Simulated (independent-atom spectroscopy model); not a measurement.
## X-ray fluorescence of CeSi₂Mo₂C

Material: CeSi₂Mo₂C, density 6.966 g/cm³ (from a DFT-relaxed cell). Calculated with the Sherman equation for a thick sample under monochromatic light: primary fluorescence only, ideal detector. Only a fixed set of main lines is modelled (Kα, Kβ; from Sc Lℓ, Lη, Lα, Lβ1-4,6,15, Lγ1-3; from Gd Mα and Mβ, which are rough), and Siegbahn partners within 80 eV are merged at their weighted mean. Lines under 1 keV or 0.3 % are left out.

Conditions: 17.479 keV photons, incidence 30°, take-off 60° from the surface.

```
energy (keV)  assignment  relative intensity  depth (μm)
       1.740    Si Kα1,2                 1.5        0.62
       2.293    Mo Lα1,2                 8.8        0.94
       2.395      Mo Lβ1                 3.2         1.0
       2.467    Mo Lβ3,4                 2.1         1.1
       2.518   Mo Lβ2,15                0.37         1.2
       4.289       Ce Lℓ                 2.9         2.0
       4.730       Ce Lη                 1.5         2.5
       4.838    Ce Lα1,2               100.0         2.6
       5.263      Ce Lβ1                71.5         3.2
       5.276      Ce Lβ4                15.2         3.2
       5.363      Ce Lβ3                24.0         3.3
       5.434      Ce Lβ6                 1.2         3.4
       5.613   Ce Lβ2,15                22.8         3.7
       6.054      Ce Lγ1                11.8         3.2
       6.335    Ce Lγ2,3                 8.5         3.1
```

The depth is the 1/e sampling depth of each line in this geometry.

No peak is listed for C: its lines are not excited, lie outside the range or fall under the cut.
